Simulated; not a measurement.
**Question.** Each is relaxed and computed with r²SCAN (plane waves, PAW). Which is the only metal?
A) ZrCuGe, Pnma (Zr on 4c, Cu on 4c, Ge on 4c)
B) GeTePt, P2_13 (Ge on 4a, Te on 4a, Pt on 4a)
C) GaGeTe, R-3m (Ga on 6c, Ge on 6c, Te on 6c)
D) SiGe, Pmma (Si on 2e, Ge on 2f)

**Answer.** A, ZrCuGe, Pnma (Zr on 4c, Cu on 4c, Ge on 4c). ZrCuGe: metal; SiGe: gap 0.58 eV (indirect); GeTePt: gap 0.37 eV (indirect); GaGeTe: gap 0.60 eV (direct). Typed or built starts, not in the databases checked: SiGe, Pmma (Si on 2e, Ge on 2f). Standing as an ambient phase not checked: ZrCuGe, Pnma (Zr on 4c, Cu on 4c, Ge on 4c); GeTePt, P2_13 (Ge on 4a, Te on 4a, Pt on 4a); GaGeTe, R-3m (Ga on 6c, Ge on 6c, Te on 6c). Weakly bound layers, chains or molecules computed without a dispersion correction, so the layer spacing, and with it the gap, is ill determined: GaGeTe, R-3m (Ga on 6c, Ge on 6c, Te on 6c). All cells were relaxed under the symmetry of their starts (and spin orders); stability against distortions was not tested throughout. Rows with no word on spin ran without spin polarisation. Spin–orbit coupling is left out wherever it is not named.

Potentials: the earlier of the program's two PAW sets. The files were generated under PBE; for other functionals the program regenerates the frozen cores, and for LDA and PBEsol the local potential too.
